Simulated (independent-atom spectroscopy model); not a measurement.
Calculated thin-foil intensities (RBEB ionisation, xraylib yields and rates) for an ideal detector. Only a fixed set of main lines is modelled (Kα, Kβ; from Sc Lℓ, Lη, Lα, Lβ1-4,6,15, Lγ1-3; from Gd Mα and Mβ, which are rough), and Siegbahn partners within 80 eV are merged at their weighted mean. Lines under 0.5 % are left out. Conditions: 80 keV beam, spectrum up to 20 keV.

Q: Every element of the compound shows at least one peak. Which elements are present, and in what ratio?

```csv
energy (keV),relative intensity
0.957,4.0
0.984,1.7
1.098,77.4
1.125,35.2
1.193,4.3
2.377,3.0
2.519,0.88
2.696,80.6
2.834,29.2
2.906,6.8
2.923,0.55
3.001,5.4
3.144,2.0
3.364,1.2
4.289,3.9
4.730,1.2
4.838,100.0
5.263,43.8
5.276,6.6
5.363,10.1
5.434,0.89
5.613,16.2
6.054,7.3
6.335,3.9
9.243,56.9
10.263,8.0
```

In this model the signal per atom, relative to the largest, is 0.960 for the peak at 1.098, 1.00 for the peak at 2.696, 0.827 for the peak at 4.838.

A: Ce₃Ga₂Rh₂. Assignments: 0.957 Ga Lℓ, 0.984 Ga Lη, 1.098 Ga Lα1,2, 1.125 Ga Lβ1, 1.193 Ga Lβ3,4, 2.377 Rh Lℓ, 2.519 Rh Lη, 2.696 Rh Lα1,2, 2.834 Rh Lβ1, 2.906 Rh Lβ3,4, 2.923 Rh Lβ6, 3.001 Rh Lβ2,15, 3.144 Rh Lγ1, 3.364 Rh Lγ2,3, 4.289 Ce Lℓ, 4.730 Ce Lη, 4.838 Ce Lα1,2, 5.263 Ce Lβ1, 5.276 Ce Lβ4, 5.363 Ce Lβ3, 5.434 Ce Lβ6, 5.613 Ce Lβ2,15, 6.054 Ce Lγ1, 6.335 Ce Lγ2,3, 9.243 Ga Kα1,2, 10.263 Ga Kβ1,3. Intensity over signal per atom gives Ga 77.4/0.960 ≈ 81, Rh 80.6/1.00 ≈ 81, Ce 100.0/0.827 ≈ 120, in the ratio 2 : 2 : 3.
